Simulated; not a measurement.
From a trial cell to the properties of FrAu (space group Pm-3m, from a cell of CsAu)

Method: PBEsol, scalar-relativistic; no spin polarisation; PAW, 600 eV, 8×8×8 k-mesh, Gaussian smearing of 0.05 eV; PAW files: the program's generated set soft_2.

The cell came from substitution into a structure type; no database entry of this phase was matched, which doesn't show that none exists.

Starting cell:

```xyz
2
Lattice="4.5803 0.0000 0.0000 0.0000 4.5803 0.0000 0.0000 0.0000 4.5803" Properties=species:S:1:pos:R:3 pbc="T T T"
Fr    2.2902    2.2902    2.2902
Au    0.0000    0.0000    0.0000
```

The steps in volume:

```
run   level  k-mesh        kind  V (Å³/atom)  P (GPa)  E − E(final) (meV/atom)  gap on the mesh (eV)
  1  PBEsol   8×8×8  fixed cell        48.05     -2.0                     75.2                  1.04
  2  PBEsol   8×8×8  fixed cell        47.41     -2.0                     67.4                  1.02
  3  PBEsol   8×8×8  fixed cell        45.04     -1.8                     39.7                  0.95
  4  PBEsol   8×8×8  fixed cell        42.78     -1.5                     16.9                  0.89
  5  PBEsol   8×8×8  fixed cell        40.65     -1.0                      0.0                  0.82
```

At this volume the pressure is -1.0 GPa; it isn't quite the equilibrium of this level of theory.

The final structure (symmetry read at 0.01 Å). It takes space group Pm-3m (No. 221, cubic). The conventional cell has a = 4.332 Å, b = 4.332 Å, c = 4.332 Å, α = 90.00°, β = 90.00°, γ = 90.00°. Fr (site symmetry m-3m) has 8 Au at 3.75 Å as nearest neighbours. Around Au (site symmetry m-3m) lie 8 Fr at 3.75 Å. (Shells end 15 % past the nearest neighbour.)

At the final geometry the gap, band path included, is 0.82 eV. The runs in the table took roughly 1.1 core-minutes.

**Why it comes out so.**

Within 0.6 eV of the edges the projected states are 95 % Au 6s at the top of the valence band and 89 % Fr 7s at the bottom of the conduction band. 

Kohn–Sham gaps of semilocal functionals lie under measured ones, often by a third or more. Scalar-relativistic only: spin–orbit splittings of the heavy atoms' levels are missing.
